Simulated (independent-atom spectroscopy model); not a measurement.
Model calculation of the refractive index n = 1 − δ + i β from Henke atomic scattering factors, independent atoms; the tables cover 30 eV to 30 keV.

The intended calculation: W, density 19.3 g/cm³, photon energy 8047.8 eV.

Question: This was typed. What does the program do?

```yaml
formula: W
density: 19300   # g/cm3
photon_energy: 8047.8   # eV
```

Answer: It runs and returns δ = 4.640e-02, β = 3.881e-03. The density was typed in kg/m³, 1000 times too large, and δ and β scale with it. The sound input gives δ = 4.640e-05 and β = 3.881e-06.
